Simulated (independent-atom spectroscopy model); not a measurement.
# X-ray fluorescence of Al₈C₃N₄

Material: Al₈C₃N₄, density 3.119 g/cm³ (from a cell in the Crystallography Open Database). Calculated with the Sherman equation for a thick sample under monochromatic light: primary fluorescence only, ideal detector. Only a fixed set of main lines is modelled (Kα, Kβ; from Sc Lℓ, Lη, Lα, Lβ1-4,6,15, Lγ1-3; from Gd Mα and Mβ, which are rough), and Siegbahn partners within 80 eV are merged at their weighted mean. Lines under 1 keV or 0.3 % are left out.

Conditions: 17.479 keV photons, incidence 45°, take-off 45° from the surface.

| energy (keV) | assignment | relative intensity | depth (μm) |
| --- | --- | --- | --- |
| 1.487 | Al Kα1,2 | 100.0 | 3.9 |
| 1.554 | Al Kβ1,3 | 1.5 | 4.4 |

The depth is the 1/e sampling depth of each line in this geometry.

No peak is listed for C, N: its lines are not excited, lie outside the range or fall under the cut.
